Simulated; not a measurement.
# Zn5S and its competing phases

Theory: DFT PBE, scalar-relativistic, plane waves, PAW. Settings: cutoff 420 eV, Γ-centred meshes spaced at most about 0.3 Å⁻¹, and about 0.25 Å⁻¹ or finer for metals (2π included), Gaussian smearing. No spin polarisation.

The zero of energy is the elements' standard structures at the same level; no fitted shifts are applied.

All energies are static (0 K, no zero-point motion). The reference form of S is held partly by dispersion forces, which this level lacks.

The competitors are the elements and 3 reference phases of this chemical system (from databases or known types: ZnS, ZnS2, ZnS3), relaxed at the same level; other known phases may be missing.

The candidate was reached from: LuCu5 type (F-43m).

```cif
data_structure
_symmetry_space_group_name_H-M 'F-43m'
_symmetry_Int_Tables_number 216
_cell_length_a 7.3506
_cell_length_b 7.3506
_cell_length_c 7.3506
_cell_angle_alpha 90.000
_cell_angle_beta 90.000
_cell_angle_gamma 90.000
_cell_volume 397.17
loop_
_atom_site_label
_atom_site_type_symbol
_atom_site_symmetry_multiplicity
_atom_site_Wyckoff_symbol
_atom_site_fract_x
_atom_site_fract_y
_atom_site_fract_z
_atom_site_occupancy
Zn1 Zn 16 e 0.62455 0.12455 0.12455 1
Zn2 Zn 4 c 0.25000 0.25000 0.25000 1
S1 S 4 a 0.00000 0.00000 0.00000 1
```

Question: Into what would it decompose?

Answer: Its formation energy is 0.221 eV/atom. The lowest competing mixture at this composition is this:

```csv
phase,space group,source,share of atoms,ΔE_f (eV/atom)
Zn,-,element,0.6667,-0.0039
ZnS,F-43m (No. 216),COD,0.3333,-0.822
```

The lowest database cell of Zn (-0.0039) lies slightly below the reference, hence the non-zero entry.

The mixture lies at -0.277 eV/atom, and the candidate lies 0.50 eV/atom above it. The candidate matches no cell in the subsets of the Crystallography Open Database and the Materials Project at hand. A phase this far over the hull is unlikely to be made.
